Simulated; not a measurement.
Given:

LuPd$_{3}$:
Space group Pm-3m (No. 221); a = 4.089 Å, b = 4.089 Å, c = 4.089 Å, α = 90.00°, β = 90.00°, γ = 90.00°

```tsv
atom	site	symmetry	x	y	z
Lu	1a	m-3m	0.0000	0.0000	0.0000
Pd	3c	4/mm.m	0.0000	0.5000	0.5000
```

This is the PBE-relaxed structure.

All from PBE in a plane-wave PAW code, unless another level is named. Estimate the formation energy from the elements (no fitted shifts).

-0.88 eV/atom.

What about the density of states at the Fermi level?

0.62 states/eV per atom (mean over ±0.08 eV).

The first step of the workflow began from a Materials Project structure, measured or hypothetical; the Crystallography Open Database files this formula in space group No. 221, but the cells were not matched. Its standing as an ambient phase is unchecked. The cell was relaxed with PBE under the symmetry of its start; whether a distortion lowers the energy is not shown. The run is not spin-polarised. The references are the lowest solids computed at this level, not always the standard phases. Spin–orbit coupling is left out wherever it is not named.

Potentials: the later of the program's two PAW sets.
